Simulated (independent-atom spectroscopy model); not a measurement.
## X-ray reflectivity of Sn / Si

Model calculation of the specular X-ray reflectivity by Parratt recursion with Névot-Croce roughness and Henke factors; no beam divergence or background; θ is the grazing angle of incidence, not 2θ. Photon energy 8047.8 eV; layers from the top.

| layer | density (g/cm³) | thickness (nm) | roughness of its top (nm) |
| --- | --- | --- | --- |
| Sn | 7.02 | 12.7 | 0.82 |
| Si | 2.33 | substrate | 0.23 |

(θ (°), log₁₀ R): (0.100, -0.03), (0.150, -0.05), (0.200, -0.07), (0.250, -0.11), (0.300, -0.19), (0.350, -0.35), (0.400, -0.68), (0.450, -1.35), (0.500, -2.30), (0.550, -1.88), (0.600, -1.76), (0.650, -1.91), (0.700, -2.30), (0.750, -3.12), (0.800, -3.68), (0.850, -2.91), (0.900, -2.72), (0.950, -2.79), (1.000, -3.06), (1.050, -3.65), (1.100, -5.47), (1.150, -3.98), (1.200, -3.57), (1.250, -3.49), (1.300, -3.61), (1.350, -3.93), (1.400, -4.49), (1.450, -4.77), (1.500, -4.36), (1.550, -4.15), (1.600, -4.14), (1.650, -4.28), (1.700, -4.54), (1.750, -4.81), (1.800, -4.85), (1.850, -4.72), (1.900, -4.65), (1.950, -4.68), (2.000, -4.79), (2.050, -4.95)

The reflectivity stays below one half from 0.35° on. Away from its ends the grid shows 5 minima deeper than 0.02 in log₁₀ R, and log₁₀ R is -4.9 at 2.05°.
